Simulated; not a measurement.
C (diamond, space group No. 227) at seven volumes, DFT-PBE with PAW potentials, scaled uniformly. One row is withheld.

| V (Å³/atom) | P (GPa) | gap on the k-mesh (eV) |
|---|---|---|
| 5.182 | ? | ? |
| 5.353 | 30.03 | 4.28 |
| 5.524 | 13.96 | 4.21 |
| 5.695 | 0.02 | 4.14 |
| 5.866 | -12.10 | 4.08 |
| 6.036 | -22.61 | 4.02 |
| 6.207 | -31.74 | 3.96 |

Problem. Fit the shown pressures and predict the withheld one.

Solution. P = (3/2)B₀(x^(7/2) − x^(5/2))[1 + (3/4)(B′ − 4)(x − 1)] with x = (V₀/V)^(2/3). Least squares on the six rows gives V₀ = 5.695 Å³/atom, B₀ = 433 GPa, B′ = 3.69. At V = 5.182, x = 1.0650 and P = 48.63 GPa. The run itself gave 48.56 GPa.

Problem. Do the same for the gap.

Solution. A parabola in y = ln(V/V₀) gives E_g = 4.14 + (-2.2)y + (1)y² eV; at y = -0.0944 that is 4.35 eV. The run gave 4.35 eV.

Space group Fd-3m (diamond). The PBE relaxation kept the symmetry of its start.

Potentials: the later of the program's two PAW sets.
